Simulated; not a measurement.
In PBE (plane waves, PAW), HfO$_{2}$ in the tetragonal phase (P4_2/nmc; Hf on 2a, O on 4d) relaxes to a = 3.605 Å, c = 5.265 Å. Against the elements it lies at -3.39 eV/atom, with no fitted shifts.

The Kohn–Sham gap is 4.67 eV (indirect). The valence maximum lies at Z and the conduction minimum at Γ. Gap from PBE with spin–orbit coupling: 4.67 eV. Electrons at the band edge weigh 0.88, 0.88, 1.0 mₑ (principal values).

The bulk modulus is 165 GPa.

This is a known high-temperature phase of the composition, computed here at zero pressure and temperature. Symmetry was held in the PBE relaxation; its stability against distortions is not shown here. The run is not spin-polarised. The references are the lowest solids computed at this level, not always the standard phases (solids in place of the gases). Spin–orbit coupling is left out wherever it is not named.

Potentials: the earlier of the program's two PAW sets.
